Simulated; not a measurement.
NbIr:
```yaml
crystal:
  lattice:
    - [0.00000, 2.60675, 2.60675]
    - [2.60675, 0.00000, 2.60675]
    - [2.60675, 2.60675, 0.00000]
  atoms:
    - { symbol: Ir, position: [0.00000, 0.00000, 0.00000] }
    - { symbol: Nb, position: [0.50000, 0.50000, 0.50000] }
```

Relaxed with PBEsol. Special points in fractions of this cell's reciprocal vectors: Γ (0.000, 0.000, 0.000); X (0.500, 0.000, 0.500); U (0.625, 0.250, 0.625); K (0.375, 0.375, 0.750); L (0.500, 0.500, 0.500); W (0.500, 0.250, 0.750).

### Question
List the band energies nearest the Fermi level at these points for the unnamed program at the PBEsol with spin–orbit coupling level (PAW).

### Answer
In eV from the Fermi level; about four levels below and three above (degenerate sets whole), none deeper than 8.9 eV; points with the same levels are listed once.

```
k                                below                above
-  -----------------------------------  -------------------
Γ  -4.73 -4.73 -4.73 -4.73 -4.49 -4.49  2.83 2.83 2.83 2.83
X              -1.34 -1.34 -0.69 -0.69  1.60 1.60 1.69 1.69
U              -3.18 -3.18 -1.94 -1.94  0.26 0.26 1.06 1.06
L              -1.10 -1.10 -0.51 -0.51  0.97 0.97 1.09 1.09
W              -1.54 -1.54 -0.58 -0.58  1.25 1.25 1.33 1.33
```

Space group Fm-3m (rock salt). The start of the workflow was typed in or built on a structure type; neither database checked (COD, Materials Project) lists it. COD files the formula under space group No. 123, so this cell is another polymorph or a model. Its standing as an ambient phase is unchecked. The PBEsol relaxation kept the symmetry of its start. At this level the phase is mechanically unstable. No spin polarisation was allowed.

Potentials: the earlier of the program's two PAW sets. The files were generated under PBE; for other functionals the program regenerates the frozen cores, and for LDA and PBEsol the local potential too.
